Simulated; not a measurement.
BAsO4:
```cif
data_AsBO4
_chemical_formula_sum 'B1 As1 O4'
_space_group_name_H-M_alt 'P 1'
_space_group_IT_number 1
_cell_length_a 4.65447
_cell_length_b 4.65447
_cell_length_c 4.65447
_cell_angle_alpha 122.381
_cell_angle_beta 122.381
_cell_angle_gamma 85.924
loop_
_space_group_symop_operation_xyz
  'x, y, z'
loop_
_atom_site_label
_atom_site_type_symbol
_atom_site_fract_x
_atom_site_fract_y
_atom_site_fract_z
_atom_site_occupancy
B1 B 0.25000 0.75000 0.50000 1
As1 As 0.00000 0.00000 0.00000 1
O1 O 0.14293 0.02537 0.43333 1
O2 O 0.97463 0.40797 0.11757 1
O3 O 0.59203 0.70960 0.56667 1
O4 O 0.29040 0.85707 0.88243 1
```

Relaxed with DFT-r²SCAN with PAW potentials. Indices refer to the conventional cell of I-4, a = b = 4.4860 Å, c = 6.8123 Å, α = β = γ = 90.00°.

### Question
Simulate the powder diffraction pattern (Ag Kα, λ = 0.560885 Å; lines above 1 %) up to 2θ = 30°.

### Answer
Simulated powder pattern, Ag Kα, λ = 0.560885 Å (kinematic, ideal powder, no thermal factors, no anomalous dispersion; the 30 strongest lines at most, above 1 %, up to 2θ = 30°):

```tsv
2θ (°)	d (Å)	I/Imax (%)	hkl
8.59	3.747	100	(101)
9.45	3.406	9.0	(002)
10.14	3.172	15	(110)
13.88	2.321	36	(112)
14.37	2.243	2.8	(200)
15.91	2.026	11	(103)
16.76	1.924	23	(121)+(211)
17.22	1.873	11	(202)
20.37	1.586	6.7	(220)
21.50	1.503	18	(213)+(123)
21.54	1.500	5.9	(114)
22.14	1.461	4.8	(301)
22.50	1.438	4.5	(222)
22.80	1.419	6.2	(130)+(310)
23.86	1.356	10	(204)
24.73	1.310	9.5	(312)+(132)
24.84	1.304	3.5	(105)
25.95	1.249	4.8	(303)
26.49	1.224	9.7	(231)+(321)
27.96	1.161	2.0	(224)
28.81	1.127	6.1	(215)+(125)
28.96	1.121	1.5	(400)
29.79	1.091	3.2	(323)+(233)
29.82	1.090	3.0	(314)+(134)
```

The workflow started from a Materials Project entry (that database holds measured and hypothetical structures alike); the Crystallography Open Database files this formula in space group No. 82, but the cells were not matched. Its standing as an ambient phase is unchecked. Symmetry was held in the r²SCAN relaxation; its stability against distortions is not shown here.

Potentials: the later of the program's two PAW sets.
